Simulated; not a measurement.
The relaxed structure here is a generated cell of ZrGe: the first start was made by placing the elements on the sites of a structure type, and the end was not matched to a known phase here, so it may be hypothetical.

One stationary structure of ZrGe. Space group Fm-3m (No. 225), rock salt type. Calculation: r2SCAN (plane waves to 500 eV, PAW, scalar-relativistic).

```cif
data_Ge4Zr4
_chemical_formula_sum 'Zr4 Ge4'
_space_group_name_H-M_alt 'Fm-3m'
_space_group_IT_number 225
_space_group_name_Hall '-F 4 2 3'
_cell_length_a 5.47091
_cell_length_b 5.47091
_cell_length_c 5.47091
_cell_angle_alpha 90.000
_cell_angle_beta 90.000
_cell_angle_gamma 90.000
loop_
_atom_site_label
_atom_site_type_symbol
_atom_site_symmetry_multiplicity
_atom_site_Wyckoff_symbol
_atom_site_fract_x
_atom_site_fract_y
_atom_site_fract_z
_atom_site_occupancy
Zr1 Zr 4 a 0.00000 0.00000 0.00000 1
Ge1 Ge 4 b 0.50000 0.50000 0.50000 1
```
(The calculation used a cell of 2 atoms; values per cell refer to that cell.)

For ZrGe, the volume per atom is 20.47 Å³, the band gap is zero (metallic) and the density of states at the Fermi level comes out as about 0.22 states/eV/atom (0.05 eV Fermi–Dirac broadening, 15×15×15 k-mesh). The shortest distances comes out as Ge–Zr 2.74 Å and the k-mesh is 15×15×15.

The calculation was run without spin polarisation, so magnetic order was not tested.

The run could not lose the symmetry of its start, so the end can be a saddle point.
